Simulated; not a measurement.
CoO:
```cif
data_Co4O4
_chemical_formula_sum 'Co4 O4'
_space_group_name_H-M_alt 'P 1'
_space_group_IT_number 1
_cell_length_a 3.11004
_cell_length_b 5.08993
_cell_length_c 5.30115
_cell_angle_alpha 90.000
_cell_angle_beta 90.000
_cell_angle_gamma 90.000
loop_
_space_group_symop_operation_xyz
  'x, y, z'
loop_
_atom_site_label
_atom_site_type_symbol
_atom_site_fract_x
_atom_site_fract_y
_atom_site_fract_z
_atom_site_occupancy
Co1 Co 0.50000 0.15710 0.00870 1
Co2 Co 0.50000 0.84290 0.50870 1
O1 O 0.50000 0.18291 0.36631 1
O2 O 0.50000 0.81709 0.86631 1
Co3 Co 0.00000 0.65710 0.00870 1
Co4 Co 0.00000 0.34290 0.50870 1
O3 O 0.00000 0.68291 0.36631 1
O4 O 0.00000 0.31709 0.86631 1
```
The run is spin-polarised; directions of the spins, atom by atom: ↑ ↑ 0 0 ↓ ↓ 0 0.

Relaxed with PBEsol.

**Question.** Which orbitals make up the states near the Fermi level at the PBEsol level (PAW)?

**Answer.** Within 0.5 eV of the Fermi level: Co 3d 81 %, O 2p 15 %. Projections are on Löwdin-orthogonalised atomic valence shells; empty p or d shells of many metals are not among them.

**Question.** Tabulate the density of states.

**Answer.** States/eV per cell of 8 atoms, in 0.25 eV bins, energy from the Fermi level.

| E (eV) | total | Co 3d | O 2p | Co 4s |
|---|---|---|---|---|
| -7.85 | 4.76 | 0.61 | 3.50 | 0.56 |
| -7.60 | 15.18 | 2.49 | 10.80 | 1.63 |
| -7.35 | 8.37 | 1.48 | 6.11 | 0.62 |
| -7.10 | 3.07 | 0.68 | 2.17 | 0.15 |
| -6.85 | 3.57 | 0.82 | 2.57 | 0.13 |
| -6.60 | 15.03 | 3.70 | 10.81 | 0.30 |
| -6.35 | 15.90 | 4.35 | 11.18 | 0.17 |
| -6.10 | 11.56 | 3.03 | 8.27 | 0.13 |
| -5.85 | 13.97 | 3.07 | 10.63 | 0.10 |
| -5.60 | 4.23 | 0.77 | 3.37 | 0.03 |
| -5.35 | 0.19 | 0.02 | 0.16 | 0.00 |
| -5.10 | 0.00 | 0.00 | 0.00 | 0.00 |
| -4.85 | 0.00 | 0.00 | 0.00 | 0.00 |
| -4.60 | 0.00 | 0.00 | 0.00 | 0.00 |
| -4.35 | 0.00 | 0.00 | 0.00 | 0.00 |
| -4.10 | 0.00 | 0.00 | 0.00 | 0.00 |
| -3.85 | 0.00 | 0.00 | 0.00 | 0.00 |
| -3.60 | 0.00 | 0.00 | 0.00 | 0.00 |
| -3.35 | 0.00 | 0.00 | 0.00 | 0.00 |
| -3.10 | 0.56 | 0.53 | 0.01 | 0.00 |
| -2.85 | 7.02 | 6.49 | 0.29 | 0.03 |
| -2.60 | 10.61 | 9.68 | 0.60 | 0.05 |
| -2.35 | 14.05 | 12.78 | 0.90 | 0.08 |
| -2.10 | 10.88 | 9.76 | 0.86 | 0.05 |
| -1.85 | 10.26 | 8.86 | 1.11 | 0.04 |
| -1.60 | 11.96 | 10.13 | 1.46 | 0.06 |
| -1.35 | 11.71 | 9.61 | 1.76 | 0.04 |
| -1.10 | 2.95 | 2.40 | 0.47 | 0.01 |
| -0.85 | 6.46 | 5.99 | 0.32 | 0.03 |
| -0.60 | 13.72 | 12.22 | 1.15 | 0.08 |
| -0.35 | 7.54 | 6.27 | 1.02 | 0.03 |
| -0.10 | 4.70 | 3.79 | 0.77 | 0.01 |
| 0.15 | 6.30 | 5.06 | 0.91 | 0.06 |
| 0.40 | 9.43 | 7.33 | 1.43 | 0.22 |
| 0.65 | 7.81 | 5.86 | 1.38 | 0.20 |
| 0.90 | 8.96 | 6.76 | 1.65 | 0.19 |
| 1.15 | 9.51 | 7.10 | 1.98 | 0.12 |
| 1.40 | 4.97 | 3.55 | 1.26 | 0.04 |
| 1.65 | 1.08 | 0.69 | 0.31 | 0.06 |
| 1.90 | 0.62 | 0.21 | 0.16 | 0.19 |
| 2.15 | 0.52 | 0.09 | 0.11 | 0.23 |
| 2.40 | 0.54 | 0.06 | 0.11 | 0.28 |
| 2.65 | 0.57 | 0.05 | 0.10 | 0.31 |
| 2.90 | 0.62 | 0.04 | 0.10 | 0.35 |
| 3.15 | 0.68 | 0.04 | 0.11 | 0.40 |
| 3.40 | 0.75 | 0.04 | 0.11 | 0.45 |
| 3.65 | 0.82 | 0.04 | 0.12 | 0.50 |
| 3.90 | 0.92 | 0.04 | 0.13 | 0.56 |
| 4.15 | 1.02 | 0.05 | 0.13 | 0.62 |
| 4.40 | 1.04 | 0.05 | 0.13 | 0.63 |
| 4.65 | 1.19 | 0.06 | 0.14 | 0.70 |

Space group Cmc2_1: the wurtzite form of CoO (P6_3mc), slightly distorted under the spin order. The workflow started from a Materials Project entry (that database holds measured and hypothetical structures alike); the Crystallography Open Database copy checked does not list it. It is not the phase usual at ambient conditions (space group No. 225). The cell was relaxed with PBEsol under the symmetry of its start, as lowered by the spin order; whether a distortion lowers the energy is not shown. Magnetic state: antiferromagnetic, chosen from 5 collinear starts compared on coarse meshes (ties went to the first, and starts can fall back to one state), not a proven ground state. All starts had moments of about 2 μB per Co, and the run keeps about that, well below high-spin Co²⁺; a high-spin start was not among them. The cell and the density of states belong to this reduced-spin state, and a high-spin state may differ in both. No Hubbard U is applied. The metallic density of states should not be taken as real: CoO is known as a correlated insulator, and semilocal functionals without U often close the gap of such oxides.

Potentials: the earlier of the program's two PAW sets. The files were generated under PBE; for other functionals the program regenerates the frozen cores, and for LDA and PBEsol the local potential too.
